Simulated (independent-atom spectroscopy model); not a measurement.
# Photoelectron survey of P₃Ir

Material: P₃Ir, density 7.278 g/cm³ (from a DFT-relaxed cell). Peak areas are calculated for a homogeneous solid (computed cross sections, dipole angular factors, TPP-2M paths, tabulated binding energies of the elements, no chemical shifts). The TPP-2M gap parameter is set to 0, which shortens the paths if the solid is an insulator. The tabulated P 2p energy lies about 5 eV above that of elemental phosphorus, near the values of phosphates. Listed are full shells bound by more than 14 eV, with kinetic energy above 150 eV and area above 1 % of the strongest (a doublet is listed only if both partners pass the cuts on binding and kinetic energy, and then whole if its stronger partner passes 1 %); Auger lines and the 2s levels of N, O and F are left out, and shallow levels are bands in real solids.

Conditions: photon energy 1253.6 eV, 90° between source and analyser.

```
binding energy (eV)  assignment  relative intensity
               16.2        P 3s                 4.6
               48.0    Ir 5p3/2                11.1
               60.8    Ir 4f7/2               100.0
               63.0    Ir 5p1/2                 4.6
               63.8    Ir 4f5/2                78.3
               95.2       Ir 5s                 5.1
              135.3     P 2p3/2                30.8
              136.2     P 2p1/2                15.7
              189.3        P 2s                43.9
              296.3    Ir 4d5/2                97.7
              311.9    Ir 4d3/2                64.1
              495.8    Ir 4p3/2                42.1
              577.8    Ir 4p1/2                13.7
              691.1       Ir 4s                12.4
```

**Question.** How do the shares of the listed intensity compare with the atomic fractions?

**Answer.** Ir: 81.9 % of the intensity, 25.0 % of the atoms; P: 18.1 % of the intensity, 75.0 % of the atoms. Subshell cross sections and mean free paths differ from peak to peak.
